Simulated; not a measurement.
IrC:
```
IrC
1.0
    0.00000     2.30001     2.30001
    2.30001     0.00000     2.30001
    2.30001     2.30001     0.00000
Ir C
1 1
Cartesian
  0.00000   0.00000   0.00000
  1.15001   1.15001   1.15001
```

Relaxed with r²SCAN. Special points in fractions of this cell's reciprocal vectors: Γ (0.000, 0.000, 0.000); X (0.500, 0.000, 0.500); U (0.625, 0.250, 0.625); K (0.375, 0.375, 0.750); L (0.500, 0.500, 0.500); W (0.500, 0.250, 0.750).

### Question
List the band energies nearest the Fermi level at these points for DFT-r²SCAN with spin–orbit coupling with PAW potentials.

### Answer
In eV from the Fermi level; about four levels below and three above (degenerate sets whole), none deeper than 8.9 eV; points with the same levels are listed once.

```tsv
k	below	above
Γ	-2.69 -2.69 -2.69 -2.69	3.69 3.69 6.59 6.59 6.59 6.59
X	-1.54 -1.54 -0.34 -0.34	0.76 0.76 0.90 0.90
U	-2.48 -1.92 -0.32 -0.28	1.32 1.95 2.38
L	-1.74 -1.74 -0.73 -0.73	3.92 3.92 3.94 3.94
W	-2.23 -2.09 -1.20 -1.00	1.18 1.23 2.75
```

Space group F-43m (zinc blende). The start of the workflow was typed in or built on a structure type; neither database checked (COD, Materials Project) lists it. Whether it is the stable phase at ambient conditions was not checked. The cell was relaxed with r²SCAN under the symmetry of its start; its stability against distortions is not shown here. No spin polarisation was allowed. Its formation energy is positive at this level, so the cell may be metastable or incomplete.

Potentials: the earlier of the program's two PAW sets. The files were generated under PBE; for other functionals the program regenerates the frozen cores, and for LDA and PBEsol the local potential too.
